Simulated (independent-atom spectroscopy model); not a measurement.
Calculated thin-foil intensities (RBEB ionisation, xraylib yields and rates) for an ideal detector. Only a fixed set of main lines is modelled (Kα, Kβ; from Sc Lℓ, Lη, Lα, Lβ1-4,6,15, Lγ1-3; from Gd Mα and Mβ, which are rough), and Siegbahn partners within 80 eV are merged at their weighted mean. Lines under 0.5 % are left out. Conditions: 300 keV beam, spectrum up to 10 keV.

Question: Every element of the compound shows at least one peak. Which elements are present, and in what ratio?

```
energy (keV)  relative intensity
       0.884                 5.6
       0.907                 2.0
       1.012                99.4
       1.035                38.7
       1.107                 5.2
       1.120                 4.7
       1.155                 1.8
       1.282               100.0
       1.317                42.3
       1.384                 5.9
       1.522                85.2
       1.570                22.0
       6.545                 2.4
       7.411                53.8
       7.580                0.61
       8.313                 4.4
       8.402                22.6
       8.456                0.56
       8.537                 5.9
       8.631                98.9
       8.757                 9.2
       9.572                13.5
       9.780                 4.0
```

In this model the signal per atom, relative to the largest, is 0.583 for the peak at 1.012, 0.587 for the peak at 1.282, 1.00 for the peak at 1.522.

Answer: YbZn₂As₂. Assignments: 0.884 Zn Lℓ, 0.907 Zn Lη, 1.012 Zn Lα1,2, 1.035 Zn Lβ1, 1.107 Zn Lβ3,4, 1.120 As Lℓ, 1.155 As Lη, 1.282 As Lα1,2, 1.317 As Lβ1, 1.384 As Lβ3,4, 1.522 Yb Mα1,2, 1.570 Yb Mβ, 6.545 Yb Lℓ, 7.411 Yb Lα1,2, 7.580 Yb Lη, 8.313 Yb Lβ4, 8.402 Yb Lβ1, 8.456 Yb Lβ6, 8.537 Yb Lβ3, 8.631 Zn Kα1,2, 8.757 Yb Lβ2,15, 9.572 Zn Kβ1,3, 9.780 Yb Lγ1. Intensity over signal per atom gives Zn 99.4/0.583 ≈ 170, As 100.0/0.587 ≈ 170, Yb 85.2/1.00 ≈ 85, in the ratio 2 : 2 : 1.
